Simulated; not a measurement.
Fermi surface of ThP (Fm-3m)

```
Th P
1.0
     0.00000    2.91200    2.91200
     2.91200    0.00000    2.91200
     2.91200    2.91200    0.00000
Th P
1 1
Direct
  0.50000 0.50000 0.50000
  0.00000 0.00000 0.00000
```

The conventional cell has a = 5.824 Å, b = 5.824 Å, c = 5.824 Å, α = 90.00°, β = 90.00°, γ = 90.00°. Th (atom 1) has 6 P at 2.91 Å as nearest neighbours. Around P (atom 2) lie 6 Th at 2.91 Å.

Unless marked otherwise, the numbers come from LDA, all-electron LAPW, with spin-orbit coupling. k mesh 10×10×10, fine mesh 12×12×12, Fermi-Dirac smearing of 0.050 eV, basis error target 1 meV/atom. The lattice is the database's; the atoms were relaxed by PAW.

Levels and slopes are solved on a 12×12×12 mesh, and each state is taken as quadratic over its cell.

Question: What is the density of states at the Fermi level, and which bare Sommerfeld coefficient follows?

Answer: N(E_F) = 0.741 states/eV/atom (both spins), so γ = (π²/3) k_B² N(E_F) = 1.75 mJ/(mol-atom K²) without electron-phonon or spin-fluctuation enhancement.

Question: What Drude plasma energy and σ/τ do the band velocities give?

Answer: (ħω_p,α)² = (e²/ε₀VN_k) Σ_nkσ (∂E/∂k_α)² δ(E − E_F) gives ħω_p = (5.64, 5.64, 5.64) eV along x, y, z, and σ/τ = ε₀ω_p² = 6.5×10²⁰ Ω⁻¹m⁻¹s⁻¹ along x. Weighted by the density of states, the mean Fermi speed is 0.527×10⁶ m/s; the surface has an area of 12.9 Å⁻² for each spin direction.

Question: Which bands cross the Fermi level, and what do they carry?

Answer: 

```csv
band,filled part,N (states/eV/cell),speed (10⁶ m/s),5th to 95th percentile,area (Å⁻²),filling
1,0.50,0.738,0.528,0.05 to 0.99,12.9,partly filled
2,0.50,0.738,0.528,0.05 to 0.99,12.9,partly filled
```

Question: Map the plane k₃ = 1/2 of the mesh: how many bands lie under the Fermi level at each point, counted from the least on the plane?

Answer: k₁ runs to the right and k₂ upwards, each from −½ to ½ with 0 in the middle (the axes needn't be at right angles):
```
000222222200
000022222000
220002220002
222000000022
222200000222
222200000222
222200000222
222000000022
220002220002
000022222000
000222222200
000222222200
```

Question: Tabulate the nesting function ξ(q) = Σ δ(ε_k) δ(ε_k+q) on the lines that the mesh holds, over its zone mean.

Answer: The deltas are Gaussians of 0.1 to 0.2 eV, set by mesh and band speed, and are averaged over mesh cells, which smears them further. ξ grows towards q = 0 in any metal, and zigzags from point to point can be the mesh's; no second mesh was run.

| Item | Value |
| --- | --- |
| Fine mesh | 12, 12, 12 |

```
   line   part  nesting
Gamma-X  0.167    1.902
Gamma-X  0.333    1.351
Gamma-X    0.5     1.13
Gamma-X  0.667   0.9348
Gamma-X  0.833   0.8071
Gamma-X      1   0.8794
Gamma-L  0.167    1.975
Gamma-L  0.333     1.29
Gamma-L    0.5    1.085
Gamma-L  0.667   0.9852
Gamma-L  0.833    1.016
Gamma-L      1    1.043
    L-W      0    1.043
    L-W  0.333   0.9226
    L-W  0.667   0.9748
    L-W      1    1.061
    W-X      0    1.061
    W-X  0.333   0.9226
    W-X  0.667   0.9013
    W-X      1   0.8794
```

Question: What does PAW give for the same cell?

Answer: N(E_F) = 0.741 states/eV/atom and ħω_p,x = 5.63 eV.

Question: And without spin-orbit coupling?

Answer: N(E_F) = 0.737 states/eV/atom and ħω_p,x = 5.63 eV, on a 16×16×16 mesh.

Known limits: these sums move with the mesh, by several per cent and more for small sheets; the frozen-core PAW files of the compared runs were fitted under PBE, their cores solved anew for this functional.

Wall-clock times with 2 atoms in the input: LDA band structure, 52 s; LDA band structure with spin-orbit coupling (2 runs), 16 s to 3 min each. They ran on one thread of Intel Xeon 6975P-C (Granite Rapids). Launch command: `dft run input.yaml --threads 1 --pin off --max-ram 3072MiB --backend cpu --events-out ev --progress --plain --runs-dir out`. Each time covers all that its run computed. The hosts were shared, and the program was a development build.
